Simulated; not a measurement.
**Ac₃Fe (antiAuCu3 structure)**

The computed numbers are results of PBEsol, scalar-relativistic (collinear spin) in a plane-wave PAW code at 600 eV, Γ-centred 6×6×6 mesh, 0.05 eV Gaussian smearing. The datasets are the program's generated set soft_2.

```cif
data_structure
_symmetry_space_group_name_H-M 'P 1'
_symmetry_Int_Tables_number 1
_cell_length_a 5.1166
_cell_length_b 5.1166
_cell_length_c 5.1166
_cell_angle_alpha 90.000
_cell_angle_beta 90.000
_cell_angle_gamma 90.000
_cell_volume 133.95
loop_
_atom_site_label
_atom_site_type_symbol
_atom_site_fract_x
_atom_site_fract_y
_atom_site_fract_z
_atom_site_occupancy
Ac1 Ac 0.00000 0.50000 0.50000 1
Ac2 Ac 0.50000 0.50000 0.00000 1
Ac3 Ac 0.50000 0.00000 0.50000 1
Fe1 Fe 0.00000 0.00000 0.00000 1
```

The structure was built from a prototype; whether the compound forms in it isn't claimed.

Magnetic state: ferromagnetic, site spin moments Fe 3.13 μB.

The cell is relaxed to zero pressure at this level.

Path: Γ–X–M–Γ–R–X | R–M, with Γ = (0.000, 0.000, 0.000), X = (0.000, 0.500, 0.000), M = (0.500, 0.500, 0.000), R = (0.500, 0.500, 0.500) in reciprocal vectors of the calculation's cell.

Problem. Is it a metal or an insulator, and if it has a gap, where are the band edges on this path?

Solution. A metal: bands cross the Fermi level.

Bands as a text map, energy in eV from the Fermi level (dashes), each leg drawn with the same width, + spin up, o spin down, # both:
```
  5.57 |+  ################# + ####o#o########o######
  5.14 |##################o###### #####+#############
  4.71 |############+################################
  4.29 |#####    ##### #########  ########  #####    
  3.86 |  # ##   o###   ## #  +##### #o##oo  o#+##   
  3.43 |   # ##o###### ##o##   ###########+o#######  
  3.00 |##o o ####  ####+#########o  +#o####  #######
  2.57 |  +##oo#o ######## #o  o       ##o##      ###
  2.14 |###o######### +#++# ###+# #####  ++####o## ++
  1.71 |  +####o##++###o  +o+ #   o##### o#o#########
  1.29 |ooooo ++##    #+o#o+ooo  #+# ######+  #o +###
  0.86 |  oo +   +## # ##o#o   ####+  ####     #o    
  0.43 |oooo#oo ooo#######oooooo+ooooo####o oooo##o##
  0.00 |--++########o###o#+----+oo#o-oo#o###--ooo####
 -0.43 |+++++######+#oo###++++++#+#   +ooo##     +#oo
 -0.86 |   ##oo   ########oo   #+# + + o##     ++#+##
 -1.29 |ooooo+####  ## ##oooooooo o+++##o###++++ooo  
 -1.71 |oooooo    +#     # oooo   +ooooo+   ooooo    
 -2.14 |    ###+ #oo####  #     ##oo    o#++      o##
 -2.57 |+++#+++##+++++++#++#+++#+++++++##+##+++++#+++
 -3.00 |###+++#+++       o++###+ #o+++o++++++++o#+   
 -3.43 |     #           +o     # +#o#+     oo#+     
 -3.86 |    #             +    o    +       ++       
 -4.29 |  ##               #o o+                     
 -4.71 |##                  +#+                      
 -5.14 |                                             
 -5.57 |                                             
 -6.00 |                                             
        Γ      X      M      Γ      R      XR       M
```

Spin–orbit coupling, which matters for such heavy elements, is left out. The run wasn't fully tested for a lower electronic state. Site moments are of spin, integrated over atomic spheres. Only parallel moments were tried, so the real magnetic order may be another.

The run behind this (4 atoms in its input, 3 SCF iterations) took 55 s of wall time on 4 threads (processor not recorded). The program was a development build.
